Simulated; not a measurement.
FeBiO3:
```
CELL_PARAMETERS angstrom
      2.78768     1.60947     4.66583
     -2.78768     1.60947     4.66583
      0.00000    -3.21893     4.66583
ATOMIC_POSITIONS crystal
  Fe 0.02111 0.02111 0.02111
  Fe 0.52111 0.52111 0.52111
  Bi 0.73844 0.73844 0.73844
  Bi 0.23844 0.23844 0.23844
  O  0.30971 0.78357 0.78357
  O  0.78357 0.78357 0.30971
  O  0.78357 0.30971 0.78357
  O  0.80971 0.28357 0.28357
  O  0.28357 0.28357 0.80971
  O  0.28357 0.80971 0.28357
```
The run is spin-polarised; directions of the spins, atom by atom: ↓ ↑ 0 0 0 0 0 0 0 0.

Cartesian axes are those of the cell as given.

Task: Give the high-frequency dielectric tensor and the Born effective charge tensors of the independent atoms from DFPT, the unnamed program at the PBEsol level (PAW).

Result: 
ε∞:
```
13.0  0.00  0.00
0.00  13.0  0.00
0.00  0.00  10.5
```
Z* of atom 1 (Fe), rows: field, columns: displacement, in e:
```
4.37  0.00  0.00
0.00  4.37  0.00
0.00  0.00  3.22
```
Z* of atom 3 (Bi), rows: field, columns: displacement, in e:
```
4.48  0.00  0.00
0.00  4.48  0.00
0.00  0.00  4.00
```
Z* of atom 5 (O), rows: field, columns: displacement, in e:
```
-3.34  -0.67   0.03
-0.67  -2.56   0.02
 0.13   0.08  -2.41
```

Space group R3m. The workflow started from a Materials Project entry (that database holds measured and hypothetical structures alike); the Crystallography Open Database copy checked does not list it. It is not the phase usual at ambient conditions (space group No. 161). Symmetry was held in the PBEsol relaxation, as lowered by the spin order. At this level the phase is dynamically unstable (imaginary phonons). Spin order of the final state: antiferromagnetic, chosen from 5 collinear starts compared on coarse meshes (ties went to the first, and starts can fall back to one state), not a proven ground state. No Hubbard U is applied. Spin–orbit coupling is left out wherever it is not named.

Potentials: the earlier of the program's two PAW sets. The files were generated under PBE; for other functionals the program regenerates the frozen cores, and for LDA and PBEsol the local potential too.
